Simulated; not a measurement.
An input:

Input:
```yaml
crystal:
  lattice:
    - [3.1917272438, 0.0, 0.0]
    - [-1.5958636219, 2.7641168751, 0.0]
    - [0.0, 0.0, 5.1170519616]
  atoms:
    - { symbol: Mg, position: [0.3333333333, 0.6666666667, 0.75] }
    - { symbol: Mg, position: [0.6666666667, 0.3333333333, 0.25] }
kpoints:
  mp_grid: { grid: [15, 15, 8] }
hamiltonian:
  xc: r2scan
  pseudopotentials: { paw: { folder: ./paw }, kind: paw }
scf:
  occupations: { method: gaussian, width: 0.1 }
relax:
  f_tol: 0.01
  max_steps: 60
  cell: { stress_tol: 0.008 }
output: { eigenvalues: true }
```

Task: How many symmetry operations and irreducible k-points will the run report?

Result: 24 operations, 135 of 1800 k-points.

Task: With a cutoff of 500 eV, how many plane waves at Γ?

Result: 1117.

It took around 30 core-seconds (rough) on shared server cores.

Space group P6_3/mmc (hcp (Mg type)). The cell was relaxed with r²SCAN under the symmetry of its start.

Potentials: the earlier of the program's two PAW sets. The files were generated under PBE; for other functionals the program regenerates the frozen cores, and for LDA and PBEsol the local potential too.

The program is a plane-wave DFT code.
